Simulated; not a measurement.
NbCuN$_{2}$ in space group R-3m (No. 166; Nb on 3b, Cu on 3a, N on 6c) at seven volumes, r²SCAN in a plane-wave PAW code, shape and atoms relaxed at each. One row is withheld.

```
V (Å³/atom)  P (GPa)  gap on the k-mesh (eV)
-----------  -------  ----------------------
11.268         23.74                    0.29
11.639         14.60                    0.36
12.011             ?                       ?
12.382          0.00                    0.46
12.754         -5.79                    0.50
13.125        -10.76                    0.53
13.497        -15.01                    0.55
```

Task: Fit the shown pressures and predict the withheld one.

Result: Third-order Birch–Murnaghan: P = (3/2)B₀(x^(7/2) − x^(5/2))[1 + (3/4)(B′ − 4)(x − 1)] with x = (V₀/V)^(2/3). Least squares on the six rows gives V₀ = 12.382 Å³/atom, B₀ = 207.7 GPa, B′ = 4.08. At V = 12.011, x = 1.0205 and P = 6.72 GPa. The run itself gave 6.75 GPa.

Task: Do the same for the gap.

Result: A parabola in y = ln(V/V₀) gives E_g = 0.46 + (1.4)y + (-4)y² eV; at y = -0.0304 that is 0.41 eV. The run gave 0.41 eV.

The starting structure was built by putting the elements on the sites of a known structure type (delafossite), not taken from a measured cell. Whether it is the stable phase at ambient conditions was not checked. The r²SCAN relaxation kept the symmetry of its start; whether a distortion lowers the energy is not shown. The workflow began spin-polarised and lost its moments. Scalar-relativistic: spin–orbit coupling is off unless named, which matters more the heavier the elements.

Potentials: the later of the program's two PAW sets.
